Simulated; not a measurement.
CdGeO₃ in space group R-3 (No. 148; Cd on 6c, Ge on 6c, O on 18f) under volume change, plane-wave PAW PBE, shape and atoms relaxed at each volume.

```
V (Å³/atom)  E − E(relaxed) (meV/atom)  P (GPa)  gap on the k-mesh (eV)
-----------  -------------------------  -------  ----------------------
10.752                            51.5    16.88                    2.08
11.107                            21.6    10.33                    1.86
11.461                             5.1     4.73                    1.64
11.815                             0.0     0.00                    1.42
12.170                             4.4    -3.87                    1.22
12.524                            16.5    -6.94                    1.04
12.879                            34.4    -9.06                    0.89
```

**Question.** What does a third-order Birch–Murnaghan fit give for V₀, B₀ and B′?

**Answer.** V₀ = 11.82 Å³/atom, B₀ = 138 GPa, B′ = 5.7.

**Question.** How does the gap respond to pressure near equilibrium?

**Answer.** A straight line through all seven volumes gives dE_g/d ln V ≈ -6.6 eV (the slope is somewhat steeper right at equilibrium), so roughly dE_g/dP = −(dE_g/d ln V)/B₀ ≈ 48 meV/GPa (for the gap sampled on this mesh).

The workflow started from a Materials Project entry (that database holds measured and hypothetical structures alike); the Crystallography Open Database copy checked does not list it. COD files the formula under space group No. 15, so this cell is another polymorph or a model. Its standing as an ambient phase is unchecked. Symmetry was held in the PBE relaxation; its stability against distortions is not shown here. Scalar-relativistic: spin–orbit coupling is off unless named, which matters more the heavier the elements.

Potentials: the later of the program's two PAW sets.
